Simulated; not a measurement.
Starting cell, NaNbO$_{3}$ (cubic perovskite):

```yaml
crystal:
  lattice:
    - [7.82910, 0.00000, 0.00000]
    - [3.91455, 3.91455, 0.00000]
    - [0.00000, 0.00000, 3.91455]
  atoms:
    - { symbol: Na, position: [0.00000, 0.00000, 0.00000] }
    - { symbol: Na, position: [0.50000, 0.00000, 0.00000] }
    - { symbol: Nb, position: [0.00000, 0.50000, 0.50000] }
    - { symbol: Nb, position: [0.50000, 0.50000, 0.50000] }
    - { symbol: O, position: [0.00000, 0.50000, 0.00000] }
    - { symbol: O, position: [0.50000, 0.50000, 0.00000] }
    - { symbol: O, position: [0.75000, 0.50000, 0.50000] }
    - { symbol: O, position: [0.25000, 0.50000, 0.50000] }
    - { symbol: O, position: [0.25000, 0.00000, 0.50000] }
    - { symbol: O, position: [0.75000, 0.00000, 0.50000] }
```

The atoms are displaced by Q × the pattern below (from a DFPT mode at M = (0.5, 0.5, 0.0), largest move 1; Q in Å), at fixed cell. (q is in reciprocal vectors of the primitive cell; the cell shown is doubled to hold the pattern.)

```
atom       x       y      z
----  ------  ------  -----
O7     0.000   1.000  0.000
O8     0.000  -1.000  0.000
O9     1.000   0.000  0.000
O10   -1.000   0.000  0.000
```

Atoms not listed stay in place.

Calculation: LDA (plane waves to 420 eV, PAW, scalar-relativistic). k mesh 9×9×9 (Γ-centred), Fermi-Dirac smearing 0.05 eV. E stands for the smeared free energy. NaNbO3 is run without spin polarisation. NaNbO3 was relaxed with its symmetry unable to fall. This is a high-temperature form of NaNbO3. ΔE is measured from the undisplaced structure.

```csv
Q (Å),ΔE (meV/cell)
-0.1000,197.6
-0.0833,136.8
-0.0667,withheld
-0.0500,49.0
-0.0333,21.7
-0.0167,5.4
0.0000,0.0
0.0167,5.4
0.0333,21.7
0.0500,49.0
0.0667,withheld
0.0833,136.8
0.1000,197.6
```

Fit an even polynomial form (powers 2, 4) to the given rows and predict ΔE at Q = 0.0667.

Least squares on the 11 given rows: ΔE = (19570)·Q² + (18870)·Q⁴, in meV/cell with Q in Å; root-mean-square residual 0.05 meV/cell. At 0.0667 the fit gives 87.4 meV/cell; the calculation gives 87.3 meV/cell, so the interpolation is off by 0.1 (+0.1 %). The quadratic term alone would give 87.1 meV/cell.

(For displaced atoms, the force is minus the slope of the energy, and its curvature is a force constant, which sets phonon frequencies.)
